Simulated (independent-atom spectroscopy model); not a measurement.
Ion backscattering of Ho₂Ge₃Pt₉

Material: Ho₂Ge₃Pt₉, density 15.972 g/cm³ (from a DFT-relaxed cell). Calculated for a thin film: kinematic factor at the mean atomic weight, Rutherford cross section in the laboratory frame with L'Ecuyer screening, area = atoms × cross section. Energy loss, isotope splitting and nuclear resonances are left out, resolution is ideal, and atoms about as light as the ion give no peak.

Conditions: 2 MeV ⁴He ions, scattering angle 160°.

| energy (keV) | assignment | relative intensity | kinematic factor | cross section (b/sr) |
| --- | --- | --- | --- | --- |
| 1615 | Ge | 5.6 | 0.8073 | 1.40 |
| 1820 | Ho | 16.4 | 0.9101 | 6.09 |
| 1847 | Pt | 100.0 | 0.9235 | 8.24 |

**Question.** How do the shares of the listed intensity compare with the atomic fractions?

**Answer.** Pt: 81.9 % of the intensity, 64.3 % of the atoms; Ho: 13.5 % of the intensity, 14.3 % of the atoms; Ge: 4.6 % of the intensity, 21.4 % of the atoms. The Rutherford cross section grows roughly as Z².
